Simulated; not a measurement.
Crystals of one structure type (rock salt) and one family of elements, relaxed and computed with PBEsol in a plane-wave PAW code.

```
crystal  K_Hill (GPa)  G_Hill (GPa)
-------  ------------  ------------
YTe              68.8          25.4
LaSe             77.2          34.4
YSe              87.2             ?
ScS               110          59.6
```

**Question.** Fit a straight line to ln G against ln K and predict the withheld value.

**Answer.** Least squares on the 3 shown rows: ln G = 1.75 × ln K + (-4.125), with a scatter of 4 %. For YSe this gives 40.2. The run itself gave 35.9, outside the scatter. But a line through only three points leaves little room for scatter, so this miss doesn't show that YSe is a special case.

Standing as an ambient phase not checked: YTe, rock salt; LaSe, rock salt; YSe, rock salt; ScS, rock salt. All cells were relaxed under the symmetry of their starts (and spin orders); stability against distortions was not tested throughout. Rows with no word on spin ran without spin polarisation. Spin–orbit coupling is left out wherever it is not named.

Potentials: the later of the program's two PAW sets.
